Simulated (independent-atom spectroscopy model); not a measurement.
**Electron backscattering and penetration of CeAl₃Cu**

Material: CeAl₃Cu, density 4.98 g/cm³ (from a DFT-relaxed cell). Simulated by single-scattering Monte Carlo in a thick homogeneous target (6000 tracks per energy, so values carry statistical noise): Dirac partial-wave elastic cross sections of free atoms and continuous slowing down by the Joy-Luo formula, without straggling or secondary electrons. Tracks are followed down to 3 % of the beam energy or 100 eV, whichever is larger.

Beam tilt 0° from the normal.

```
beam (keV)  backscatter coefficient  mean exit energy / beam energy  depth holding 99 % of tracks (nm)  median deposition depth (nm)  radius holding 90 % of exits (nm)
         3                     0.32                            0.69                                 96                            29                                 48
        25                     0.33                            0.70                               2700                           830                               1500
        50                     0.34                            0.71                               8700                          2600                               4800
```

Run: 2.8 s of CPU time on 1 thread of Intel(R) Xeon(R) Processor @ 2.60GHz (shared host), peak memory 0.87 GiB.
